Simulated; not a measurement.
Al3GaN4 in space group P3m1 (No. 156; Pearson symbol hP8) under volume change, the unnamed program at the PBE level (PAW), shape and atoms relaxed at each volume.

```
V (Å³/atom)  E − E(relaxed) (meV/atom)  P (GPa)  gap on the k-mesh (eV)
-----------  -------------------------  -------  ----------------------
9.939                             60.8    21.44                    3.86
10.266                            25.6    13.19                    3.62
10.594                             6.1     6.09                    3.39
10.921                             0.0    -0.01                    3.17
11.249                             5.5    -5.25                    2.95
11.577                            21.0    -9.76                    2.75
11.904                            45.0   -13.62                    2.55
```

Task: What does a third-order Birch–Murnaghan fit give for V₀, B₀ and B′?

Result: V₀ = 10.92 Å³/atom, B₀ = 188 GPa, B′ = 4.0.

Task: How does the gap respond to pressure near equilibrium?

Result: dE_g/d ln V ≈ -7.2 eV, so dE_g/dP = −(dE_g/d ln V)/B₀ ≈ 39 meV/GPa (for the gap sampled on this mesh).

The start of the workflow was typed in or built on a structure type; neither database checked (COD, Materials Project) lists it. Its standing as an ambient phase is unchecked. The PBE relaxation kept the symmetry of its start; its stability against distortions is not shown here. Scalar-relativistic: spin–orbit coupling is off unless named, which matters more the heavier the elements.

Potentials: the earlier of the program's two PAW sets.
